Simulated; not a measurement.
## ZnS in Fm-3m

Space group Fm-3m (No. 225); a = 4.966 Å, b = 4.966 Å, c = 4.966 Å, α = 90.00°, β = 90.00°, γ = 90.00°

| atom | site | symmetry | x | y | z |
|---|---|---|---|---|---|
| Zn | 4a | m-3m | 0.0000 | 0.0000 | 0.0000 |
| S | 4b | m-3m | 0.5000 | 0.5000 | 0.5000 |

**Question.** What layers does a cut along (211) meet, and what is the surface unit cell?

**Answer.** Surface mesh 3.512 Å × 8.602 Å, angle 90.0°, area 30.21 Å². The stacking repeats (up to a lateral shift) every 1.014 Å. Layers (atoms within 0.1 Å grouped), per mesh:

```csv
layer,height (Å),atoms,gap to next (Å)
1,0.00,S Zn,1.01
```

Cell and atoms are relaxed ones (LDA, not spin-polarised, no dispersion term). These elements were put into this structure type; it need not be a real phase. By spglib and pymatgen, symprec 0.01 Å.
